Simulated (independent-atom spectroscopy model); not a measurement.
k-ratios are calculated against notional pure-element standards by Monte Carlo with 8000 tracks; absorption is included, secondary fluorescence is not, and H to Be give no line.

Problem. At 15 keV and take-off angle 40° a compound of density 13.183 g/cm³ gives the k-ratios Cm Mα 0.352, Pd Lα 0.575. It holds only these elements. What is its simplest formula?

Solution. The composition follows by iterating the matrix correction: CmPd₃, with mass fractions Cm 43.6 %, Pd 56.4 %. The matrix corrections, mass fraction over k-ratio, are Cm 1.24, Pd 0.98; the escaping fractions of the generated X-rays are Cm 0.77, Pd 0.83.

Run: 2.0 s of CPU time on 1 thread of Intel(R) Xeon(R) Processor @ 2.60GHz (shared host), peak memory 0.87 GiB. The time includes the standards where they had not yet been cached.
